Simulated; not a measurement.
A scan (energy against volume; even scaling of the relaxed cell, symmetry kept) gave these values. Method: PBEsol (plane waves to 420 eV, PAW, scalar-relativistic).

The bulk modulus B₀ (third-order Birch-Murnaghan fit) is 231 GPa. The equilibrium volume of the fit comes out as 10.76 Å³/atom.

Of these crystals, all scanned alike, which one is it?
A) TiAl (CsCl type)
B) MgS (rock salt)
C) Zr₃N₄ (space group I-43d)

C, Zr₃N₄ (space group I-43d). The others have, for the bulk modulus: TiAl 118 GPa, MgS 78.1 GPa

All were relaxed with their symmetry unable to fall. The relaxation of MgS began in P3_121 and ended in this group. This structure of TiAl comes from the Materials Project and wasn't matched to a measured cell, so whether it has been observed is unchecked; the measured ambient cells at hand have space group No. 123. TiAl is run without spin polarisation. Zr3N4 is run without spin polarisation.

(A scan under strain: stresses follow from slopes of the energy per volume, elastic moduli from its curvatures.)
